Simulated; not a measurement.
An input:

Input:
```yaml
crystal:
  lattice:
    - [2.8944070239, 0.0, 0.0]
    - [0.0, 2.8944070239, 0.0]
    - [0.0, 0.0, 2.8944070239]
  atoms:
    - { symbol: Al, position: [0.0, 0.0, 0.0] }
    - { symbol: Ni, position: [0.5, 0.5, 0.5] }
kpoints:
  mp_grid: { grid: [14, 14, 14] }
basis: { xc_grid: 2 }
hamiltonian:
  xc: pbe
  pseudopotentials: { kind: paw }
scf:
  occupations: { method: gaussian, width: 0.1 }
relax:
  f_tol: 0.01
  max_steps: 60
  cell: { stress_tol: 0.015 }
output: { eigenvalues: true }
```

**Question.** How many symmetry operations and irreducible k-points will the run report?

**Answer.** 48 operations, 120 of 2744 k-points.

**Question.** With a cutoff of 420 eV, how many plane waves at Γ?

**Answer.** 461.

It took about 17 core-seconds (a rough figure) on shared server cores.

Space group Pm-3m (CsCl type). Symmetry was held in the PBE relaxation. No spin polarisation was allowed.

Potentials: the later of the program's two PAW sets.

The program is a plane-wave DFT code.
